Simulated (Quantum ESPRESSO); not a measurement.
# Moving one atom in Ge4Si2PGa

These are calculations, not measurements. They come from pw.x of Quantum ESPRESSO 7.5, a plane-wave density functional program, with PseudoDojo standard norm-conserving files (v0.5 for PBE, v0.4.1 for LDA and PBEsol). The cells are made up: elements, strain and atom displacements were drawn at random, and nothing was relaxed. There is no spin polarisation, spin-orbit coupling or dispersion term.

The cell has 8 sites of a zincblende or diamond lattice. Sites 1 to 4 hold Ge Si Ge Ge; sites 5 to 8 hold P Ge Si Ga. Cell vectors in Å: (5.514, 0.086, -0.032); (0.086, 5.480, 0.032); (-0.032, 0.032, 5.484). Settings: PBE, cutoff 1088 eV, 6 x 6 x 6 k mesh shifted by half a step, Fermi-Dirac smearing of 0.1 eV.

Each run shifts the Si atom on site 7 along z and leaves all else fixed. Site 4 is one of its nearest neighbours. E is the free energy of the cell above the lowest run shown.

| run | shift (Å) | Fz on site 7 (eV/Å) | Fz on site 4 (eV/Å) | P (GPa) | E (meV) |
| --- | --- | --- | --- | --- | --- |
| 1 | -0.1640 | 0.696 | 2.070 | 7.84 | 7.9 |
| 3 | -0.0622 | -0.549 | 2.497 | 7.89 | 0.0 |
| 4 | -0.0285 | -0.969 | 2.645 | 7.95 | 25.6 |
| 5 | 0.0743 | -2.247 | 3.112 | 8.25 | 191.0 |
| 6 | 0.0942 | -2.491 | 3.204 | 8.34 | 238.2 |
| 7 | 0.1577 | -3.251 | 3.494 | 8.64 | 420.7 |
| 2 | -0.1009 | ? | ? | ? | ? |

A rerun of one of these cells at 1377 eV and k mesh 8 x 8 x 8 moved values by no more than 0.002 eV in the cell's energy, 0.02 GPa in stress and 0.008 eV/Å in force.

## Worked fit

A parabola through the six runs shown gives Fz on site 7 = -1.325 - 12.31 u + 0.3 u² eV/Å, with u in Å and a scatter of 0.012 eV/Å. Minus the slope, 12.31 ± 0.18 eV/Å², is this atom's force constant along z at u = 0, with its periodic images moving too. The fitted force vanishes at u = -0.107 Å, where the energy should be lowest along this line. The error is the larger of the fit's own and the change that a cubic makes, rounded up.

## Withheld run

Question: what Fz on site 7 should run 2 give?

The fit gives -0.080 eV/Å. The calculation gave -0.070 eV/Å.

| run | shift (Å) | Fz on site 7 (eV/Å) | Fz on site 4 (eV/Å) | P (GPa) | E (meV) |
| --- | --- | --- | --- | --- | --- |
| 2 | -0.1009 | -0.070 | 2.330 | 7.85 | -11.9 |